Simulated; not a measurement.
Input:

MgSe:
Space group P6₃mc (No. 186); a = b = 4.172 Å, c = 6.715 Å, α = β = 90.00°, γ = 120.00°

| atom | site | symmetry | x | y | z |
|---|---|---|---|---|---|
| Mg | 2b | 3m. | 0.6667 | 0.3333 | 0.4978 |
| Se | 2b | 3m. | 0.3333 | 0.6667 | 0.3772 |

This is the LDA-relaxed structure.

All from DFT-LDA with PAW potentials, unless another level is named. Estimate the electronic dielectric constant ε∞ (DFPT).

4.75 (xx = yy), 4.89 (zz).

Next, the Born charges (a third of the trace)?

Mg +1.89, Se -1.89 e.

Predict the static dielectric constant ε0 (ions relaxed, cell fixed).

7.04 (xx = yy), 7.64 (zz).

Give the magnitude of the largest static χ(2) component.

4.5 pm/V, with a numerical uncertainty of about 0.7 pm/V.

Space group P6_3mc (wurtzite). The first step of the workflow began from a Materials Project structure, measured or hypothetical; the Crystallography Open Database copy checked does not list it. COD files the formula under space group No. 225. Whether it is the stable phase at ambient conditions was not checked. The LDA relaxation kept the symmetry of its start; its stability against distortions is not shown here. Spin–orbit coupling is left out wherever it is not named.

Potentials: the earlier of the program's two PAW sets. The files were generated under PBE; for other functionals the program regenerates the frozen cores, and for LDA and PBEsol the local potential too.
